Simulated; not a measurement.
KMnF3 (cubic perovskite, Pm-3m) at seven volumes, DFT-PBE with PAW potentials, the cubic cell scaled and held fixed, atoms relaxed at each. One row is withheld.

| V (Å³/atom) | P (GPa) | gap on the k-mesh (eV) |
|---|---|---|
| 13.851 | ? | ? |
| 14.308 | 4.40 | 2.42 |
| 14.765 | 2.01 | 2.46 |
| 15.221 | 0.00 | 2.49 |
| 15.678 | -1.71 | 2.53 |
| 16.134 | -3.16 | 2.57 |
| 16.591 | -4.38 | 2.61 |

Q: Fit the shown pressures and predict the withheld one.

A: P = (3/2)B₀(x^(7/2) − x^(5/2))[1 + (3/4)(B′ − 4)(x − 1)] with x = (V₀/V)^(2/3). Least squares on the six rows gives V₀ = 15.220 Å³/atom, B₀ = 61.8 GPa, B′ = 4.55. At V = 13.851, x = 1.0649 and P = 7.22 GPa. The run itself gave 7.22 GPa.

Q: Do the same for the gap.

A: A parabola in y = ln(V/V₀) gives E_g = 2.49 + (1.2)y + (1)y² eV; at y = -0.0943 that is 2.39 eV. The run gave 2.38 eV.

The workflow started from a Materials Project entry (that database holds measured and hypothetical structures alike); the Crystallography Open Database files this formula in space group No. 221, but the cells were not matched. Its standing as an ambient phase is unchecked. The PBE relaxation kept the symmetry of its start, as lowered by the spin order; whether a distortion lowers the energy is not shown. Spin order of the final state: antiferromagnetic, chosen from 4 collinear starts compared on coarse meshes (ties went to the first, and starts can fall back to one state), not a proven ground state. No Hubbard U is applied.

Potentials: the later of the program's two PAW sets.
